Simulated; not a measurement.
**Structures of CdSi2: which is lowest?**

Plane-wave DFT with scalar-relativistic PAW potentials, cutoff 420 eV, Γ-centred meshes chosen by cell and gap, Gaussian smearing with energies taken to zero width. Every cell was relaxed (cell and atoms) in a run of its own, within the symmetry of its start. Functional: PBEsol.

Relaxed structures (starts from databases or built by putting these elements on another compound's sites):
A. P4/mmm, 3 atoms in the computed cell, a = 2.653 Å, c = 7.728 Å; sites (symmetry × multiplicity) Cd 4/mmm × 1, Si 4mm × 2; start: built
B. Fm-3m, 3 atoms in the computed cell, a = 6.263 Å; sites (symmetry × multiplicity) Si -43m × 8, Cd m-3m × 4; start: built

Rank them by energy. Could pressure change the order?

```tsv
structure	group	E − E(lowest) (meV/atom)	V (Å³/atom)	gap on mesh (eV)
A	P4/mmm	0.0	18.13	0.00
B	Fm-3m	221	20.47	0.00
```

A is lowest, 221 meV/atom under B. The lowest is also the densest of these, so pressure wouldn't bring one of the others in at first order. Other structures may lie lower than all of these, and vibrations aren't counted.

Of two timed runs behind this (PBEsol cell relaxation; inputs of 3 atoms), the shorter took 10 s of wall time and the longer 74 s, on one thread of Arm Neoverse V1. Launch command: `dft run input.yaml --threads 1 --pin off --max-ram 2560MiB --backend cpu --events-out ev --progress --plain --runs-dir out`. The hosts were shared, and the program was a development build.
